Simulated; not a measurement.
# Which starts lead to the lowest Ti4Ge3 cell?

Level of theory: DFT PBE, scalar-relativistic, plane waves, PAW. The screen uses 420 eV, coarse Γ-centred meshes (up to 0.6 Å⁻¹ on the start cell), Gaussian smearing of 0.2 eV, tolerances of 0.08 eV/Å and 0.8 GPa and 16 steps at most, with the symmetry of each start kept. No spin polarisation. Energies are free energies per atom, good to about 0.1 eV/atom between metallic cells, end volumes are rough, and groups of ends are read at 0.1 Å.

The candidates are structure types from databases with the species swapped, cells proposed by chemical analogy and random cells on Wyckoff sites, with guessed sizes.

```
 #                     made from                     sites  V start (Å³/atom)
 1             W3N4 cell (Pm-3m)          Ti 1b, 3d; Ge 3c               13.3
 2           random sites (P4mm)  Ti 1a, 1a, 2c; Ge 2c, 1a               19.7
 3          Zr4Al3 cell (P6/mmm)          Ti 2e, 2d; Ge 3f               19.8
 4          random sites (Pm-3m)          Ti 3c, 1b; Ge 3d               17.6
 5         random sites (P6/mmm)          Ti 4h; Ge 2e, 1b               16.0
 6          random sites (P-4m2)  Ti 2e, 1c, 1a; Ge 1b, 2g               20.3
 7  proposed by analogy (P6/mmm)          Ti 2e, 2d; Ge 3f               15.6
 8           random sites (Cmmm)      Ti 4h, 4j; Ge 2b, 4k               19.4
 9          random sites (Im-3m)              Ti 8c; Ge 6b               16.3
10          random sites (F-43m)     Ti 16e; Ge 4a, 4d, 4b               17.2
11         random sites (P6/mmm)      Ti 3f, 1b; Ge 2c, 1a               17.7
12           Si3As4 cell (P-43m)              Ti 4e; Ge 3d               17.6
13          random sites (I-43m)              Ti 8c; Ge 6b               18.1
14  proposed by analogy (I4/mmm)      Ti 4e, 4e; Ge 4e, 2a               15.6
15           random sites (P4mm)          Ti 4d; Ge 2c, 1a               19.1
16         random sites (P4/mmm)          Ti 4i; Ge 1d, 2f               18.4
17            Nb3S4 cell (P-3m1)      Ti 2d, 2d; Ge 2c, 1b               14.3
18   proposed by analogy (Pm-3m)          Ti 1a, 3c; Ge 3d               15.6
19         random sites (P6/mmm)          Ti 4h; Ge 1b, 2c               19.2
20         random sites (I4/mmm)      Ti 4e, 4c; Ge 4d, 2b               19.3
21          random sites (F-43m)     Ti 16e; Ge 4c, 4d, 4a               15.7
22             Zr3S4 cell (Cmmm)      Ti 4h, 4i; Ge 4f, 2a               15.6
23         random sites (P4/mmm)          Ti 4m; Ge 2f, 1d               17.4
24         random sites (P6/mmm)      Ti 3f, 1a; Ge 2e, 1b               18.9
25   proposed by analogy (I-43d)            Ti 16c; Ge 12a               15.6
26    proposed by analogy (R-3m)      Ti 6c, 6c; Ge 6c, 3a               15.6
27            Ti4H3 cell (P-42m)      Ti 4n; Ge 1a, 1c, 1d               15.9
```

Question: Which candidates end lowest after the short relaxation, and how do the others rank?

Answer: The lowest end has space group I-43d (No. 220) and 16.5 Å³/atom; only candidate 25 reaches it. The lowest start before relaxing, candidate 25, is that one.

```csv
#,E start (eV/atom),E end (eV/atom),end group,V end (Å³/atom),finished,same end as
25,0.02,0.00,I-43d,16.5,yes,-
14,0.31,0.18,I4/mmm,16.2,yes,-
13,0.40,0.27,I-43m,16.9,yes,-
17,1.32,0.30,P-3m1,16.8,yes,-
3,0.57,0.31,P6/mmm,16.1,yes,-
7,0.40,0.31,P6/mmm,16.1,yes,3
9,0.35,0.33,Im-3m,17.2,yes,-
15,2.58,0.35,P4/mmm,17.1,yes,-
22,0.63,0.40,Cmmm,18.7,yes,-
20,0.66,0.42,I4/mmm,18.9,yes,-
18,0.67,0.43,Pm-3m,18.8,yes,-
1,1.35,0.43,Pm-3m,18.7,yes,18
26,1.63,0.48,R-3m,20.0,yes,-
5,3.33,0.72,P6/mmm,19.2,yes,-
16,1.29,0.78,P4/mmm,19.4,yes,-
4,0.98,0.88,Pm-3m,20.2,yes,-
19,1.23,0.91,P6/mmm,19.8,yes,-
6,1.92,0.97,P-4m2,19.2,stopped early,-
12,1.75,1.02,P-43m,21.3,yes,-
8,1.65,1.10,Cmmm,23.0,yes,-
27,2.91,1.17,P-42m,21.8,yes,-
23,2.28,1.30,P4/mmm,22.1,yes,-
2,3.11,1.41,P4mm,24.2,yes,-
24,3.16,1.64,P6/mmm,33.4,yes,-
21,2.80,1.80,F-43m,25.4,yes,-
10,2.44,1.81,F-43m,25.1,yes,21
11,6.60,2.43,P6/mmm,38.6,yes,-
```

Energies count from the lowest end; groups are read at 0.1 Å. Cells stopped early, at the step cap or the time limit, are upper bounds. Ends are matched loosely, so a merged end can be a slightly distorted copy, and ends listed apart can be strained forms of one structure.

The runs shown took about 32 CPU minutes on Intel(R) Xeon(R) Processor @ 2.70GHz, a shared host. Some types were kept out of the candidates beforehand, so the set may lack a known form.
